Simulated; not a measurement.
Data:

MgSe:
```cif
data_MgSe
_chemical_formula_sum 'Se1 Mg1'
_space_group_name_H-M_alt 'P 1'
_space_group_IT_number 1
_cell_length_a 3.86945
_cell_length_b 3.86945
_cell_length_c 3.86945
_cell_angle_alpha 60.000
_cell_angle_beta 60.000
_cell_angle_gamma 60.000
loop_
_space_group_symop_operation_xyz
  'x, y, z'
loop_
_atom_site_label
_atom_site_type_symbol
_atom_site_fract_x
_atom_site_fract_y
_atom_site_fract_z
_atom_site_occupancy
Se1 Se 0.00000 0.00000 0.00000 1
Mg1 Mg 0.50000 0.50000 0.50000 1
```

This is the r²SCAN-relaxed structure.

All from plane-wave PAW r²SCAN, unless another level is named. Give the smallest direct gap on the standard path.

3.44 eV.

Give the hole effective mass with spin–orbit coupling, band 2 of 2 at the edge.

0.25 along [100], 0.22 along [110], 0.21 along [111] (mₑ).

Give the conduction-band minimum.

at X (3 equivalent valleys).

Space group Fm-3m (rock salt). The r²SCAN relaxation kept the symmetry of its start. Scalar-relativistic: spin–orbit coupling is off unless named, which matters more the heavier the elements.

Potentials: the later of the program's two PAW sets.
